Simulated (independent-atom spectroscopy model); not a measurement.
BaHo₂S₄: microprobe k-ratios

Material: BaHo₂S₄, density 5.527 g/cm³ (from a DFT-relaxed cell). k-ratios are calculated against notional pure-element standards by Monte Carlo with 8000 tracks; absorption is included, secondary fluorescence is not, and H to Be give no line.

Beam 15 keV at normal incidence, take-off angle 40°.

| line | mass share (%) | k-ratio | k / mass fraction | escaping fraction | mean depth (nm) |
| --- | --- | --- | --- | --- | --- |
| Ba Lα | 23.1 | 0.207 | 0.90 | 0.90 | 270 |
| Ho Lα | 55.4 | 0.492 | 0.89 | 0.95 | 230 |
| S Kα | 21.5 | 0.181 | 0.84 | 0.63 | 310 |

Run: 0.74 s of CPU time on 1 thread of Intel(R) Xeon(R) Processor @ 2.60GHz (shared host), peak memory 0.87 GiB. The time includes the standards where they had not yet been cached.
